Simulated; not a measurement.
**Sn₂SeS (Pm) at 2 levels of theory**

One geometry, relaxed with PBE; plane waves with PAW potentials, scalar-relativistic. No spin polarisation. Gaps are the least over mesh and band path; pressure is positive in compression.

```
Sn Se S
1.0
     4.34134    0.00000    0.00000
     0.00000    4.18085    0.00000
    -2.06036    0.00000    5.96466
Sn Se S
2 1 1
Cartesian
  4.0824 2.0904 0.0068
  1.6851 0.0000 2.9129
  -0.6463 2.0904 2.7346
  1.5011 0.0000 0.3104
```

```csv
level,cutoff (eV),k mesh,gap (eV),pressure (GPa)
PBE,420,10×10×6,0.47,0.0
```

**Question.** What comes out on the same cell with LDA?

**Answer.**
| level | cutoff (eV) | k mesh | gap (eV) | pressure (GPa) |
| --- | --- | --- | --- | --- |
| LDA | 420 | 10×10×6 | 0.43 | -4.1 |

The cell holds layers, chains or molecules and no dispersion correction was added, so their binding is poorly described.

The structure comes from a generated guess; another structure or a mixture of phases may lie lower.

Wall times with 4 atoms in the input, where recorded: PBE cell relaxation, 56 s; PBE single point, 2.1 min. They ran on one thread of Intel Xeon 6975P-C (Granite Rapids). This isn't a like-for-like benchmark. The hosts were shared with other jobs. The program was a development build.
